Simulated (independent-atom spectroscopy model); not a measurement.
**Microprobe k-ratios of Nb₂B₃**

Material: Nb₂B₃, density 7.102 g/cm³ (from a DFT-relaxed cell). k-ratios are calculated against notional pure-element standards by Monte Carlo with 8000 tracks; absorption is included, secondary fluorescence is not, and H to Be give no line. Absorption of lines under 1 keV comes from tables that are poor there, so their k-ratios are uncertain by tens of per cent; lines near an edge of the matrix are ill-defined too.

Beam 25 keV at normal incidence, take-off angle 40°.

```tsv
line	mass share (%)	k-ratio	k / mass fraction	escaping fraction	mean depth (nm)
Nb Lα	85.1	0.852	1.00	0.69	580
B Kα	14.9	0.320	2.15	0.17	650
```

Run: 1.2 s of CPU time on 1 thread of Intel(R) Xeon(R) Processor @ 2.60GHz (shared host), peak memory 0.87 GiB. The time includes the standards where they had not yet been cached.
